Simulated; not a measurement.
GaN (rock salt), relaxed and computed with several functionals (plane waves, PAW).

| functional | a (Å) | gap (eV) | B₀ by P(V) fit (GPa) |
|---|---|---|---|
| PBEsol | 4.219 | 0.54 | 232 |
| PBE | 4.268 | 0.41 | 209 |
| HSE06 | 4.209 | 1.94 | 250 |
| r²SCAN | 4.217 | 1.16 | 243 |

Not the usual ambient phase: GaN, rock salt. All cells were relaxed under the symmetry of their starts (and spin orders); stability against distortions was not tested throughout. Spin–orbit coupling is left out wherever it is not named.

Potentials: the later of the program's two PAW sets.

The program is a plane-wave DFT code.
